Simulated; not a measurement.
Computed frozen-phonon scan: hypothetical Ga2O3 (space group P-3m1)

Starting cell, hypothetical Ga₂O₃ (space group P-3m1):

```
CELL_PARAMETERS angstrom
      5.98629     0.00000     0.00000
     -1.49657     2.59214     0.00000
      0.00000     0.00000     6.97424
ATOMIC_POSITIONS crystal
  Ga 0.16667 0.66667 0.20002
  Ga 0.66667 0.66667 0.20002
  Ga 0.33333 0.33333 0.79998
  Ga 0.83333 0.33333 0.79998
  O  0.00000 0.00000 0.00000
  O  0.50000 0.00000 0.00000
  O  0.16667 0.66667 0.69515
  O  0.66667 0.66667 0.69515
  O  0.33333 0.33333 0.30485
  O  0.83333 0.33333 0.30485
```

A phonon eigenvector at M = (0.5, 0.0, 0.0) is frozen into this cell: atom i moves by Q times the vector below, so Q is the largest atomic displacement, in Å. The cell is held. (q is in reciprocal vectors of the primitive cell; the cell shown is doubled to hold the pattern.)

```json
[
 {"atom": "Ga1", "x": "0.500", "y": "-0.866", "z": "0.000"},
 {"atom": "Ga2", "x": "-0.500", "y": "0.866", "z": "0.000"},
 {"atom": "Ga3", "x": "0.500", "y": "-0.866", "z": "0.000"},
 {"atom": "Ga4", "x": "-0.500", "y": "0.866", "z": "0.000"},
 {"atom": "O7", "x": "0.390", "y": "-0.676", "z": "0.000"},
 {"atom": "O8", "x": "-0.390", "y": "0.676", "z": "0.000"},
 {"atom": "O9", "x": "0.390", "y": "-0.676", "z": "0.000"},
 {"atom": "O10", "x": "-0.390", "y": "0.676", "z": "0.000"}
]
```

Atoms not listed stay in place.

All values below come from PBEsol (plane waves to 420 eV, PAW, scalar-relativistic). k mesh 13×13×5 (Γ-centred), Fermi-Dirac smearing 0.05 eV. Energies are smeared free energies. Ga2O3 was placed on the given prototype; in this space group it isn't among the measured cells at hand, so it is a hypothetical phase, unless it forms under other conditions; the measured ambient cells at hand have space group No. 12 or 33 or 167. Ga2O3 was relaxed with its symmetry unable to fall, and the cell is a saddle point: other phonon modes, at Γ and at M itself, are imaginary (the lowest at M is 114i cm⁻¹), so a single well along this one mode doesn't make the phase stable. ΔE is measured from the undisplaced structure.

| Q (Å) | ΔE (eV/cell) | −dE/dQ from forces (eV/Å) |
|---|---|---|
| -0.180 | 0.419 | 4.710 |
| -0.150 | 0.290 | 3.899 |
| -0.120 | 0.185 | 3.098 |
| -0.090 | 0.103 | 2.310 |
| -0.060 | 0.046 | 1.533 |
| -0.030 | 0.011 | 0.764 |
| 0.000 | 0.000 | 0.000 |
| 0.030 | 0.011 | -0.764 |
| 0.060 | 0.046 | -1.533 |
| 0.090 | 0.103 | -2.310 |
| 0.120 | 0.185 | -3.098 |
| 0.150 | 0.290 | -3.899 |
| 0.180 | 0.419 | -4.710 |

Summary:

```
Property                                                                                                             Result
-----------------------------------------------------------  --------------------------------------------------------------
Energy at Q = 0.180 Å                                                                                          419 meV/cell
Space group of the distorted cell                                                       P2_1/c (No. 14), lowered from P-3m1
Symmetry of the curve                                                                         even: the same for both signs
Shape of the curve                                           a single well with its minimum at or next to zero displacement
Harmonic wavenumber from the curvature (finite differences)                                                        148 cm⁻¹
Wavenumber by perturbation theory (DFPT, on another k mesh)                                                        148 cm⁻¹
```

The 13 points together took around 16 core-minutes (rough).

(For displaced atoms, the force is minus the slope of the energy, and its curvature is a force constant, which sets phonon frequencies.)
